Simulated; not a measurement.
Ti in space group P6/mmm (No. 191; Ti on 1a, Ti on 2d) at seven volumes, DFT-r²SCAN with PAW potentials, shape and atoms relaxed at each. One row is withheld.

```
V (Å³/atom)  P (GPa)
-----------  -------
15.489         13.10
15.999          8.14
16.510             ?
17.021          0.00
17.531         -3.32
18.042         -6.21
18.553         -8.74
```

Task: Fit the shown pressures and predict the withheld one.

Result: Third-order Birch–Murnaghan: P = (3/2)B₀(x^(7/2) − x^(5/2))[1 + (3/4)(B′ − 4)(x − 1)] with x = (V₀/V)^(2/3). Least squares on the six rows gives V₀ = 17.021 Å³/atom, B₀ = 118.0 GPa, B′ = 3.49. At V = 16.510, x = 1.0205 and P = 3.79 GPa. The run itself gave 3.80 GPa.

This is a known high-pressure phase of the composition, computed here at zero temperature, under pressures from 13.10 to -8.74 GPa (negative: tension). The r²SCAN relaxation kept the symmetry of its start; its stability against distortions is not shown here. The run is not spin-polarised.

Potentials: the earlier of the program's two PAW sets. The files were generated under PBE; for other functionals the program regenerates the frozen cores, and for LDA and PBEsol the local potential too.
